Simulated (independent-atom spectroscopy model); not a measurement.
Calculated: specular X-ray reflectivity by Parratt recursion with Névot-Croce roughness and Henke factors; no beam divergence or background; θ is the grazing angle of incidence, not 2θ. Photon energy 8047.8 eV (λ = 1.5406 Å).

**Question.** A film of TiSi₂ lies on InP (density 4.81 g/cm³, roughness 0.4 nm). What thickness, density and surface roughness give this curve?

```csv
θ (°),log₁₀ R
0.07,-0.01
0.09,-0.02
0.11,-0.02
0.13,-0.02
0.15,-0.03
0.17,-0.04
0.19,-0.04
0.21,-0.05
0.23,-0.07
0.25,-0.10
0.27,-0.21
0.29,-0.49
0.31,-0.92
0.33,-1.10
0.35,-1.40
0.37,-1.33
0.39,-1.78
0.41,-1.74
0.43,-1.73
0.45,-2.13
0.47,-2.13
0.49,-2.04
0.51,-2.34
0.53,-2.54
0.55,-2.34
0.57,-2.47
0.59,-2.85
0.61,-2.73
0.63,-2.64
0.65,-2.91
0.67,-3.17
0.69,-2.93
0.71,-2.95
0.73,-3.33
0.75,-3.39
0.77,-3.16
0.79,-3.28
0.81,-3.70
0.83,-3.58
0.85,-3.39
0.87,-3.59
0.89,-4.03
0.91,-3.77
0.93,-3.63
0.95,-3.91
0.97,-4.33
0.99,-3.97
1.01,-3.87
1.03,-4.22
1.05,-4.60
1.07,-4.16
1.09,-4.11
1.11,-4.53
1.13,-4.85
1.15,-4.36
1.17,-4.35
1.19,-4.85
1.21,-5.08
1.23,-4.56
1.25,-4.58
```

**Answer.** The curve was made with thickness 54.8 nm, density 3.65 g/cm³ and roughness 0.89 nm. In a fit the fringe spacing fixes the thickness, the fringe contrast the density (the film is lighter than the substrate, whose critical angle can dominate), and the decay at high angle the roughness. Three successive clear minima on this grid, from 1.05° to 1.21°, give λ/(2Δsin θ) ≈ 55 nm without a refraction correction.
